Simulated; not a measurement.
A run. Input:

Input:
```yaml
crystal:
  lattice:
    - [7.6609461447, -2.777031514, 0.0]
    - [7.6609461447, 2.777031514, 0.0]
    - [0.0, 0.0, 5.3582176211]
  atoms:
    - { symbol: Si, position: [0.6805871258, 0.3194128742, 0.75] }
    - { symbol: Si, position: [0.3194128742, 0.6805871258, 0.25] }
    - { symbol: Bi, position: [0.6190959181, 0.0498223118, 0.25] }
    - { symbol: Bi, position: [0.3809040819, 0.9501776882, 0.75] }
    - { symbol: Bi, position: [0.9501776882, 0.3809040819, 0.25] }
    - { symbol: Bi, position: [0.0498223118, 0.6190959181, 0.75] }
    - { symbol: O, position: [0.2507871413, 0.2507871413, 0.0] }
    - { symbol: O, position: [0.7492128587, 0.7492128587, 0.5] }
    - { symbol: O, position: [0.7492128587, 0.7492128587, 0.0] }
    - { symbol: O, position: [0.2507871413, 0.2507871413, 0.5] }
    - { symbol: O, position: [0.7345450686, 0.0820827744, 0.75] }
    - { symbol: O, position: [0.2654549314, 0.9179172256, 0.25] }
    - { symbol: O, position: [0.9179172256, 0.2654549314, 0.75] }
    - { symbol: O, position: [0.0820827744, 0.7345450686, 0.25] }
    - { symbol: O, position: [0.5, 0.5, 0.0] }
    - { symbol: O, position: [0.5, 0.5, 0.5] }
kpoints:
  mp_grid: { grid: [6, 6, 5] }
  band_path:
    path:
      - [[0.0, 0.0, 0.0], [0.5, 0.5, 0.0], [0.2828501084, 0.7171498916, 0.0]]  # Γ-Y-F_0
      - [[-0.2828501084, 0.2828501084, 0.0], [0.0, 0.0, 0.0], [0.0, 0.0, 0.5], [-0.2828501084, 0.2828501084, 0.5]]  # Δ_0-Γ-Z-B_0
      - [[0.2828501084, 0.7171498916, 0.5], [0.5, 0.5, 0.5], [0.5, 0.5, 0.0]]  # G_0-T-Y
      - [[0.0, 0.0, 0.0], [0.0, 0.5, 0.0], [0.0, 0.5, 0.5], [0.0, 0.0, 0.5], [0.5, 0.5, 0.5]]  # Γ-S-R-Z-T
      - [VBM, CBM]
    npoints: 5
basis: { xc_grid: 2 }
hamiltonian:
  xc: pbe
  pseudopotentials: { paw: { folder: ./paw }, kind: paw }
scf:
  n_extra_bands: 32
  convergence: { dr2_threshold: 0.0000000001 }
  occupations: { method: fixed }
checkpoint: { write: static.run }
output:
  forces: true
  stress: true
  eigenvalues: true
  cutoff_correction: 700 eV
  dos:
    e_range: [-15.0, 12.0]
    de: 0.05
    nscf_kmesh: { grid: [8, 8, 8] }
    projected: { site_lists: { cell: [Bi, O, Si] } }
```

Output (shortened):

```
Pseudopotential: Si, paw, valence charge 4
Pseudopotential: Bi, paw, valence charge 15
Pseudopotential: O, paw, valence charge 6
Functional definition: PBE
Crystal: 16 atoms, lattice volume = 227.989 Å³
Basis set: ecut = 420 eV, 4453 PW (Γ), exchange–correlation on 120×120×72 points (8 copies of the dense FFT grid, shifted against one another)
Bands: 96, of which v1, the nominal top of the filled ones, is band 64 counted from 1 (63 counted from 0)
Symmetry: 8 space group operations
Space group: Cmcm (ITA 63), of the structure as read, at distance tolerance 6.1e-5 Å
k-points: 39 of 180
SCF iter   1: F=—  HF=-56549.723499 eV  |F-HF|=—  |Δ(HF+E_count)|=         —  Δρ=7.14e-2  dr2=1.19e1  ethr=3.10e-3  ⟨swp⟩=5.0  Hψ=13528  notcnv=0  defer=1140
preconditioner: auto → Resta (q_TF=auto, 2.478 Å⁻¹)
SCF iter   2: F=—  HF=-56547.331746 eV  |F-HF|=—  |Δ(HF+E_count)|=    2.39e0  Δρ=3.59e-2  dr2=1.45e0  ethr=3.10e-3  ⟨swp⟩=2.0  Hψ=6200  notcnv=0  defer=1059
SCF iter   3: F=—  HF=-56547.237148 eV  |F-HF|=—  |Δ(HF+E_count)|=   9.46e-2  Δρ=1.59e-2  dr2=4.83e-1  ethr=1.13e-3  ⟨swp⟩=2.0  Hψ=3897  notcnv=0  defer=1145
SCF iter   4: F=—  HF=-56547.279163 eV  |F-HF|=—  |Δ(HF+E_count)|=   4.20e-2  Δρ=7.46e-3  dr2=1.15e-1  ethr=3.77e-4  ⟨swp⟩=2.4  Hψ=5061  notcnv=0  defer=1164
SCF iter   5: F=—  HF=-56547.266307 eV  |F-HF|=—  |Δ(HF+E_count)|=   1.29e-2  Δρ=1.97e-3  dr2=8.24e-3  ethr=9.01e-5  ⟨swp⟩=2.0  Hψ=4873  notcnv=0  defer=1168
SCF iter   6: F=—  HF=-56547.269911 eV  |F-HF|=—  |Δ(HF+E_count)|=   3.60e-3  Δρ=9.05e-4  dr2=1.55e-3  ethr=6.44e-6  ⟨swp⟩=2.0  Hψ=4456  notcnv=0  defer=1170
SCF iter   7: F=—  HF=-56547.270687 eV  |F-HF|=—  |Δ(HF+E_count)|=   7.76e-4  Δρ=3.19e-4  dr2=2.08e-4  ethr=1.21e-6  ⟨swp⟩=2.0  Hψ=4517  notcnv=0  defer=1170
SCF iter   8: F=—  HF=-56547.271119 eV  |F-HF|=—  |Δ(HF+E_count)|=   4.32e-4  Δρ=5.96e-5  dr2=1.05e-5  ethr=1.63e-7  ⟨swp⟩=2.0  Hψ=4511  notcnv=0  defer=1109
SCF iter  13: F=-56547.271143 eV  HF=-56547.271143 eV  |F-HF|=7.28e-12  |Δ(HF+E_count)|=  2.11e-10  Δρ=2.28e-7  dr2=8.71e-11  ethr=1.00e-12  ⟨swp⟩=15.8  Hψ=27866  notcnv=0
SCF 1 converged in 13 iterations: F = -56547.271143 eV  dr2 = 8.71e-11
NSCF: frozen V_eff on 52 k-points
NSCF: frozen V_eff on 52 k-points
NSCF: frozen V_eff on 52 k-points
NSCF: frozen V_eff on 7 k-points
NSCF: frozen V_eff on 18 k-points
NSCF: frozen V_eff on 18 k-points
NSCF: frozen V_eff on 13 k-points
NSCF: frozen V_eff on 7 k-points
NSCF: frozen V_eff on 65 k-points
NSCF: frozen V_eff on 105 k-points
SCF converged after 13 iterations
Free energy (F): -56547.271143 eV
Harris-Foulkes:  -56547.271143 eV  (|F-HF|=7.28e-12)
Internal energy: -56547.271143 eV  (E = F + TS)
E sigma→0 (E₀):  -56547.271143 eV
Estimated correction to a cutoff of 700 eV: -0.039853 eV
Fermi energy:    8.144096 eV
--- Per-component energies (eV) ---
  E_band       = -407.396626
  E_kinetic    = 2788.065239
  E_local      = -9120.338964  (includes V_loc(G=0)·N_el)
  E_nonlocal   = 2204.718821
  E_hartree    = 3429.884180
  E_xc         = -1444.190433
  E_vxc        = -1543.834720  (∫ρ·V_xc dr)
  E_paw        = -45292.261789  (= ΣΔE_a)
  E_vpaw       = -1595.784412  (= ΣTr[D̂ρ^β])
  E_aug_tail   = 0.008688  (compensation charges beyond the density's cutoff)
  E_ewald      = -9113.156884
  E_smearing   =  0.000000  (= −TS)
  E_closure    =  0.000000  (closes the sum)
  Σ components = -56547.271143   (vs F -56547.271143, Δ=0.00e0)
  [band-id]    e_kinetic+e_local+e_nonlocal+2·e_hartree+e_vxc+e_vpaw+e_augmentation_tail = -407.396988   (vs E_band -407.396626, Δ=-3.62e-4)
--- Forces (eV/Å), atoms counted from 1 ---
  atom   1  Si     0.00000000    -0.00466840     0.00000000
  atom   2  Si     0.00000000     0.00466840     0.00000000
  atom   3  Bi     0.00035674     0.00119478     0.00000000
  atom   4  Bi    -0.00035674    -0.00119478     0.00000000
  atom   5  Bi    -0.00035674     0.00119478     0.00000000
  atom   6  Bi     0.00035674    -0.00119478     0.00000000
  atom   7  O      0.00099491     0.00000000     0.00000000
  atom   8  O     -0.00099491     0.00000000     0.00000000
  atom   9  O     -0.00099491     0.00000000     0.00000000
  atom  10  O      0.00099491     0.00000000     0.00000000
  atom  11  O     -0.00103670     0.00163647     0.00000000
  atom  12  O      0.00103670    -0.00163647     0.00000000
  atom  13  O      0.00103670     0.00163647     0.00000000
  atom  14  O     -0.00103670    -0.00163647     0.00000000
  atom  15  O      0.00000000     0.00000000     0.00000000
  atom  16  O      0.00000000     0.00000000     0.00000000
  max |Σ_I F_I| component: 0.0 eV/Å
--- Stress (GPa, compression-positive) ---
        0.007389       0.000000       0.000000
        0.000000       0.000467       0.000000
        0.000000       0.000000       0.004020
  P = ⅓ Tr σ = 0.0040 GPa (0.040 kbar)
--- Band table (eV; the first three rows and the last of 39) ---
  k-point 0: bands = ["-13.8608", "-13.8562", "-13.8196", "-13.6462", "-13.6320", "-13.6319", "-13.6279", "-13.6159", "-13.6009", "-13.5916", "-13.5754", "-13.5704", "-13.5665", "-13.5543", "-13.5529", "-13.5481", "-13.5369", "-13.5364", "-13.5348", …
  k-point 1: bands = ["-13.8519", "-13.8362", "-13.8190", "-13.6392", "-13.6281", "-13.6248", "-13.6237", "-13.6236", "-13.6104", "-13.5994", "-13.5877", "-13.5690", "-13.5640", "-13.5597", "-13.5521", "-13.5506", "-13.5493", "-13.5391", "-13.5388", …
  k-point 2: bands = ["-13.8333", "-13.8211", "-13.7794", "-13.6989", "-13.6214", "-13.6178", "-13.6140", "-13.6076", "-13.6026", "-13.6025", "-13.6018", "-13.5786", "-13.5755", "-13.5719", "-13.5596", "-13.5498", "-13.5483", "-13.5461", "-13.5457", …
  k-point 38: bands = ["-13.8338", "-13.8217", "-13.7782", "-13.6979", "-13.6211", "-13.6188", "-13.6151", "-13.6080", "-13.6035", "-13.6015", "-13.6013", "-13.5780", "-13.5760", "-13.5728", "-13.5609", "-13.5488", "-13.5476", "-13.5469", "-13.5449", …
```

Cost: roughly 6 core-minutes on shared cores.

The start of the workflow was typed in or built on a structure type; neither database checked (COD, Materials Project) lists it. Its standing as an ambient phase is unchecked. Symmetry was held in the PBE relaxation; its stability against distortions is not shown here. Spin–orbit coupling is left out wherever it is not named.

Potentials: the earlier of the program's two PAW sets.

The program is a plane-wave DFT code.
